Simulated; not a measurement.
CaTiO3 (cubic perovskite)

```xyz
10
Lattice="7.6073 0.0000 0.0000 3.8036 3.8036 0.0000 0.0000 0.0000 3.8036" Properties=species:S:1:pos:R:3 pbc="T T T"
Ca     0.0000     0.0000     0.0000
Ca     3.8036     0.0000     0.0000
Ti     1.9018     1.9018     1.9018
Ti     5.7054     1.9018     1.9018
O      7.6073     1.9018     1.9018
O      3.8036     1.9018     1.9018
O      1.9018     1.9018     0.0000
O      5.7054     1.9018     0.0000
O      1.9018     0.0000     1.9018
O      5.7054     0.0000     1.9018
```

The atoms are displaced by Q × the pattern below (from a DFPT mode at M = (0.5, 0.5, 0.0), largest move 1; Q in Å), at fixed cell. (q is in reciprocal vectors of the primitive cell; the cell shown is doubled to hold the pattern.)

| atom | x | y | z |
|---|---|---|---|
| O5 | 0.000 | -1.000 | 0.000 |
| O6 | 0.000 | 1.000 | 0.000 |
| O9 | 1.000 | 0.000 | 0.000 |
| O10 | -1.000 | 0.000 | 0.000 |

Atoms not listed stay in place.

The numbers are results of LDA (plane waves to 420 eV, PAW, scalar-relativistic), not measurements. k mesh 9×9×9 (Γ-centred), Fermi-Dirac smearing 0.05 eV. E stands for the smeared free energy. CaTiO3 is run without spin polarisation. CaTiO3 was relaxed with its symmetry unable to fall. This is a high-temperature form of CaTiO3. The zero of ΔE is the undisplaced structure.

| Q (Å) | ΔE (meV/cell) |
|---|---|
| -0.660 | withheld |
| -0.550 | -281 |
| -0.440 | -441 |
| -0.330 | -374 |
| -0.220 | -210 |
| -0.110 | -60 |
| 0.000 | 0 |
| 0.110 | -60 |
| 0.220 | -210 |
| 0.330 | -374 |
| 0.440 | -441 |
| 0.550 | -281 |
| 0.660 | withheld |

Task: Fit an even polynomial form (powers 2, 4, 6) to the given rows and predict ΔE at Q = 0.660.

Result: Least squares on the 11 given rows: ΔE = (-5084)·Q² + (15860)·Q⁴ + (-7035)·Q⁶, in meV/cell with Q in Å; root-mean-square residual 0.5 meV/cell. At 0.660 the fit gives 213 meV/cell; the calculation gives 254 meV/cell, so the extrapolation is off by -41 (-16.1 %). The quadratic term alone would give -2215 meV/cell: it is negative, as the undisplaced cell is unstable along this move.

(For displaced atoms, the force is minus the slope of the energy, and its curvature is a force constant, which sets phonon frequencies.)
